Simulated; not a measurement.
### Question
SnS in space group Cmcm (No. 63; Sn on 4c, S on 4c) is relaxed with the unnamed program at the PBE level (PAW). What lattice parameters of the conventional cell result?

### Answer
a = 3.811 Å, b = 12.171 Å, c = 5.790 Å.

### Question
Give the free coordinates with the occupied sites.

### Answer
In one choice of origin and axes:

```
atom  site  symmetry       x       y       z
----  ----  --------  ------  ------  ------
Sn      4c       m2m  0.0000  0.1586  0.2500
S       4c       m2m  0.0000  0.1950  0.7500
```

### Question
Is it a metal or does it have a gap at this level?

### Answer
A gap of 1.17 eV, indirect.

The workflow started from a Materials Project entry (that database holds measured and hypothetical structures alike); the Crystallography Open Database files this formula in space group No. 63, but the cells were not matched. It is not the phase usual at ambient conditions (space group No. 62). Symmetry was held in the PBE relaxation; its stability against distortions is not shown here. A crystal of weakly bound layers computed without a dispersion correction: the cell and the soft elastic constants depend strongly on that. Scalar-relativistic: spin–orbit coupling is off unless named, which matters more the heavier the elements.

Potentials: the later of the program's two PAW sets.
